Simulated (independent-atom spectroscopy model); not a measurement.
X-ray reflectivity of LiNbO₃ / CoSi₂ / CdTe / Al₂O₃

Calculated: specular X-ray reflectivity by Parratt recursion with Névot-Croce roughness and Henke factors; no beam divergence or background; θ is the grazing angle of incidence, not 2θ. Photon energy 8047.8 eV; layers from the top.

```
 layer  density (g/cm³)  thickness (nm)  roughness of its top (nm)
LiNbO₃             4.15            4.22                       0.62
 CoSi₂             4.91            8.33                       0.89
  CdTe             5.18            3.81                       0.49
 Al₂O₃             3.95       substrate                       0.95
```

(θ (°), log₁₀ R): (0.100, -0.01), (0.150, -0.02), (0.200, -0.04), (0.250, -0.07), (0.300, -0.33), (0.350, -0.80), (0.400, -1.51), (0.450, -2.11), (0.500, -2.15), (0.550, -2.29), (0.600, -2.64), (0.650, -3.01), (0.700, -3.08), (0.750, -3.07), (0.800, -3.15), (0.850, -3.31), (0.900, -3.42), (0.950, -3.48), (1.000, -3.56), (1.050, -3.71), (1.100, -3.89), (1.150, -4.01), (1.200, -4.05), (1.250, -4.11), (1.300, -4.26), (1.350, -4.50), (1.400, -4.74), (1.450, -4.84), (1.500, -4.84), (1.550, -4.89), (1.600, -5.02), (1.650, -5.21), (1.700, -5.41), (1.750, -5.51), (1.800, -5.54), (1.850, -5.56), (1.900, -5.63), (1.950, -5.74), (2.000, -5.89), (2.050, -6.07)

The reflectivity stays below one half from 0.3° on. Away from its ends the grid shows no minima deeper than 0.02 in log₁₀ R, and log₁₀ R is -6.1 at 2.05°.
